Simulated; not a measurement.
## Formation energy of WC-type RaTe

Level of theory: DFT, PBEsol, scalar-relativistic, no spin polarisation; plane waves to 600 eV with PAW datasets, Γ-centred 6×6×6 mesh, 0.05 eV Gaussian smearing. The datasets are the program's generated set soft_2.

This is a trial structure: the heavier alkaline earths' oxides and chalcogenides take the rock-salt structure.

It takes space group P-6m2 (No. 187, hexagonal). Conventional cell: a = 4.845 Å, b = 4.845 Å, c = 4.453 Å, α = 90.00°, β = 90.00°, γ = 120.00°. Ra (site symmetry -6m2) has 6 Te at 3.58 Å as nearest neighbours. Around Te (site symmetry -6m2) lie 6 Ra at 3.58 Å. (Shells end 15 % past the nearest neighbour.)

The elements were computed in their standard states with the same datasets, cutoff and functional (metals past bismuth relaxed, though not below 94.5 % of their measured volumes, the rest of the way estimated from pressure and bulk modulus). Total energies depend on the potentials used, so only differences within one code and one set of settings carry meaning.

Energy of the relaxed cell (2 atoms, smearing extrapolated to zero): -22090.008 eV. Elements, in eV/atom: Ra -15185.392, Te -6901.514.

Q: What is the formation energy?

A: [-22090.008 − (1 × -15185.392 + 1 × -6901.514)] / 2 = -1.55 eV/atom, or -150 kJ per mole of atoms.

The value is for 0 K, without zero-point energy. A negative value shows stability against the elements alone, not against other compounds or structures.

Formal charges Ra²⁺, Te²⁻ balance and leave closed shells on every ion, so a band insulator is expected, and the gap is 1.45 eV.

Kohn–Sham gaps of semilocal functionals lie under measured ones, often by a third or more. These numbers lack spin–orbit coupling.

Wall-clock times with 2 atoms in the input, where recorded: PBEsol fixed-volume relaxation (4 runs), 6 to 9.4 s each; PBEsol single point, 17 s. They ran on 4 threads of Arm Neoverse V1. Launch command: `dft run input.yaml --threads 4 --pin off --max-ram 4096MiB --backend cpu --events-out ev --progress --plain --runs-dir out`. Each time covers all that its run computed. The hosts were shared, and the program was a development build.
